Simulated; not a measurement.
GaAs:
```yaml
crystal:
  lattice:
    - [6.92705, 0.00000, 0.00000]
    - [0.00000, 6.92705, 0.00000]
    - [0.00000, 0.00000, 6.92705]
  atoms:
    - { symbol: Ga, position: [0.34205, 0.34205, 0.34205] }
    - { symbol: Ga, position: [0.65795, 0.65795, 0.65795] }
    - { symbol: Ga, position: [0.15795, 0.65795, 0.84205] }
    - { symbol: Ga, position: [0.84205, 0.34205, 0.15795] }
    - { symbol: Ga, position: [0.84205, 0.15795, 0.65795] }
    - { symbol: Ga, position: [0.15795, 0.84205, 0.34205] }
    - { symbol: Ga, position: [0.65795, 0.84205, 0.15795] }
    - { symbol: Ga, position: [0.34205, 0.15795, 0.84205] }
    - { symbol: As, position: [0.13997, 0.13997, 0.13997] }
    - { symbol: As, position: [0.86003, 0.86003, 0.86003] }
    - { symbol: As, position: [0.36003, 0.86003, 0.63997] }
    - { symbol: As, position: [0.63997, 0.13997, 0.36003] }
    - { symbol: As, position: [0.63997, 0.36003, 0.86003] }
    - { symbol: As, position: [0.36003, 0.63997, 0.13997] }
    - { symbol: As, position: [0.86003, 0.63997, 0.36003] }
    - { symbol: As, position: [0.13997, 0.36003, 0.63997] }
```

Relaxed with PBEsol. Special points in fractions of this cell's reciprocal vectors: Γ (0.000, 0.000, 0.000); X (0.000, 0.500, 0.000); M (0.500, 0.500, 0.000); R (0.500, 0.500, 0.500); X1 (0.500, 0.000, 0.000).

### Question
List the band energies nearest the Fermi level at these points for plane-wave PAW PBEsol with spin–orbit coupling.

### Answer
In eV from the Fermi level; about four levels below and three above (degenerate sets whole), none deeper than 8.9 eV; points with the same levels are listed once.

```csv
k,below,above
Γ,-0.51 -0.51 -0.21 -0.21,0.07 0.07 0.07 0.07
X,-0.80 -0.80 -0.80 -0.80,0.10 0.10 0.10 0.10
M,-1.33 -1.33 -1.33 -1.33,0.77 0.77 0.77 0.77
R,-2.44 -2.44 -2.44 -2.44 -2.44 -2.44,1.79 1.79 1.87 1.87 1.87 1.87 1.87 1.87
```

Space group Pa-3. The first step of the workflow began from a Materials Project structure, measured or hypothetical; the Crystallography Open Database copy checked does not list it. It is not the phase usual at ambient conditions (space group No. 216). The cell was relaxed with PBEsol under the symmetry of its start; whether a distortion lowers the energy is not shown. The Fermi level of a semimetal is unsure by some 0.05 eV on such meshes.

Potentials: the later of the program's two PAW sets.
